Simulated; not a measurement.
RbCl:
```xyz
2
Lattice="0.0000 3.3495 3.3495 3.3495 0.0000 3.3495 3.3495 3.3495 0.0000" Properties=species:S:1:pos:R:3 pbc="T T T"
Rb     0.0000     0.0000     0.0000
Cl     3.3495     3.3495     3.3495
```

Relaxed with PBE.

### Question
Give charges and volumes of the independent atoms from Bader basins, DFT-PBE with PAW potentials.

### Answer


```
atom  Bader charge (e)  Bader volume (Å³)
----  ----------------  -----------------
Rb1              +0.85               30.3
Cl2              -0.85               41.6
```

The two Bader volumes add up to less than the cell's 75.2 Å³. Space group Fm-3m (rock salt). The PBE relaxation kept the symmetry of its start; phonons on a q-mesh show no instability.

Potentials: the later of the program's two PAW sets.
